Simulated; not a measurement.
ZnSe5: start and end of a relaxation

The guess for ZnSe5 was proposed by analogy with related compounds (C2, No. 5). Its size is a guess.

start:

Space group C2 (No. 5). a = 5.660 Å, b = 5.660 Å, c = 9.500 Å, α = 90.00°, β = 90.00°, γ = 90.00°
| atom | site | symmetry | x | y | z |
| --- | --- | --- | --- | --- | --- |
| Zn | 2a | 2 | 0.0000 | 0.0000 | 0.0000 |
| Se | 4c | 1 | 0.3670 | 0.0540 | 0.6820 |
| Se | 2b | 2 | 0.5000 | 0.7920 | 0.5000 |
| Se | 4c | 1 | 0.2500 | 0.7500 | 0.8450 |

Method: DFT PBE, scalar-relativistic, plane waves, PAW. Cutoff 420 eV, Gaussian smearing, Γ-centred meshes. Cell and atoms relax first on a coarse mesh, the cell is then made exact in the group found at 0.06 to 0.08 Å, and last on a converged mesh; the steps can't lower the symmetry of their start. No spin polarisation.

end:

Space group C2 (No. 5). a = 5.883 Å, b = 5.856 Å, c = 10.115 Å, α = 90.00°, β = 103.78°, γ = 90.00°
```json
{"atom": "Zn", "site": "2a", "symmetry": "2", "x": "0.0000", "y": "0.8786", "z": "0.0000"}
{"atom": "Se", "site": "4c", "symmetry": "1", "x": "0.9309", "y": "0.5344", "z": "0.6770"}
{"atom": "Se", "site": "2b", "symmetry": "2", "x": "0.0000", "y": "0.7847", "z": "0.5000"}
{"atom": "Se", "site": "4c", "symmetry": "1", "x": "0.2395", "y": "0.6839", "z": "0.8654"}
```

The symmetry stays C2 (No. 5). The volume per atom grows by 11.2 %, from 25.4 to 28.2 Å³. The shortest distance goes from 2.40 Å (Se–Se) to 2.42 Å (Se–Se). The end is written in a standard setting, so origin, axes and order of atoms can differ from the start's.

```json
{"Volume per atom": "28.20 Å³", "Density": "4.52 g/cm³", "Formation energy": "−0.136 eV/atom", "Gap on the 8×8×4 mesh of the 6-atom cell": "0.64 eV"}
```

The zero of energy is the elements' standard structures at the same level; no fitted shifts are applied. Whether it is stable depends on the other phases of the system, which aren't compared here.

The last run used Gaussian smearing of 0.02 eV. Kohn–Sham gaps at this level usually fall short of measured ones. The reference form of Se is held partly by dispersion forces, which this level lacks. A later test with randomly moved atoms came back to the same energy, though modes that don't fit the test's cell weren't probed.

Run times: 3 of the runs behind this (inputs of 6 atoms; 1 unconverged or failed) lasted 39 s to 7.1 min of wall time each, on one thread of Intel Xeon Platinum 8488C (Sapphire Rapids). Launch command: `dft run input.yaml --threads 1 --pin off --max-ram 2560MiB --backend cpu --events-out ev --progress --plain --runs-dir out`. The hosts were shared, and the program was a development build.
